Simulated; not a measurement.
# How far is this TaGa3 from the hull?

Computed with DFT PBE, scalar-relativistic, plane waves, PAW. Settings: cutoff 420 eV, Γ-centred meshes spaced at most about 0.3 Å⁻¹, and about 0.25 Å⁻¹ or finer for metals (2π included), Gaussian smearing. No spin polarisation.

The zero of energy is the elements' standard structures at the same level; no fitted shifts are applied.

Temperature and zero-point effects are left out. Spin–orbit coupling, which can matter for Ta, is left out.

The competitors are the elements and 3 reference phases of this chemical system (from databases or known types: Ta3Ga2, Ta5Ga3, TaGa3), relaxed at the same level; other known phases may be missing.

The candidate was reached from: random cell.

```cif
data_structure
_symmetry_space_group_name_H-M 'Pmmm'
_symmetry_Int_Tables_number 47
_cell_length_a 2.8110
_cell_length_b 4.7306
_cell_length_c 7.1198
_cell_angle_alpha 90.000
_cell_angle_beta 90.000
_cell_angle_gamma 90.000
_cell_volume 94.68
loop_
_atom_site_label
_atom_site_type_symbol
_atom_site_symmetry_multiplicity
_atom_site_Wyckoff_symbol
_atom_site_fract_x
_atom_site_fract_y
_atom_site_fract_z
_atom_site_occupancy
Ta1 Ta 1 c 0.00000 0.00000 0.50000 1
Ga1 Ga 2 s 0.50000 0.00000 0.17511 1
Ga2 Ga 1 h 0.50000 0.50000 0.50000 1
```

Q: Is it stable, and against what?

A: Not the lowest form: another structure of the same formula lies lower. Its formation energy is 0.045 eV/atom. The lowest competing phase at this composition is this:

```tsv
phase	space group	source	share of atoms	ΔE_f (eV/atom)
TaGa3	I4/mmm (No. 139)	COD	1.0000	-0.163
```

The candidate lies 0.21 eV/atom above this phase. The candidate matches no cell in the subsets of the Crystallography Open Database and the Materials Project at hand. A phase this far over the hull is unlikely to be made.
